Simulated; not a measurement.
CdSnN2:
Space group R-3m, hexagonal axes (No. 166); a = b = 3.2553 Å, c = 16.6466 Å, α = β = 90.00°, γ = 120.00°

```
atom  site  symmetry       x       y       z
----  ----  --------  ------  ------  ------
Cd      3a       -3m  0.0000  0.0000  0.0000
Sn      3b       -3m  0.0000  0.0000  0.5000
N       6c        3m  0.0000  0.0000  0.2382
```
(The calculation used a cell of 4 atoms; values per cell refer to that cell.)

Relaxed at zero pressure with r²SCAN in a plane-wave PAW code.

Q: The volume is lowered by 6 % and shape and atoms relax at that volume. What pressure results, and how do the axes share the change?

A: 12.3 GPa; a -1.9 %, b -1.9 %, c -2.2 %; the energy rises by 28 meV/atom.

Q: The gap sampled on the k-mesh is 0.25 eV before. And after?

A: 0.70 eV.

Q: Give the new structure.

A: 
Space group R-3m, hexagonal axes (No. 166); a = 3.1920 Å, b = 3.1920 Å, c = 16.2751 Å, α = 90.00°, β = 90.00°, γ = 120.00°

| atom | site | symmetry | x | y | z |
|---|---|---|---|---|---|
| Cd | 3a | -3m | 0.0000 | 0.0000 | 0.0000 |
| Sn | 3b | -3m | 0.0000 | 0.0000 | 0.5000 |
| N | 6c | 3m | 0.0000 | 0.0000 | 0.2391 |

The phase is kept; no other phase was compared at this pressure.

The start of the workflow was typed in or built on a structure type; neither database checked (COD, Materials Project) lists it. Whether it is the stable phase at ambient conditions was not checked. The cell was relaxed with r²SCAN under the symmetry of its start; whether a distortion lowers the energy is not shown. Its formation energy is positive at this level, so the cell may be metastable or incomplete. Scalar-relativistic: spin–orbit coupling is off unless named, which matters more the heavier the elements.

Potentials: the earlier of the program's two PAW sets. The files were generated under PBE; for other functionals the program regenerates the frozen cores, and for LDA and PBEsol the local potential too.
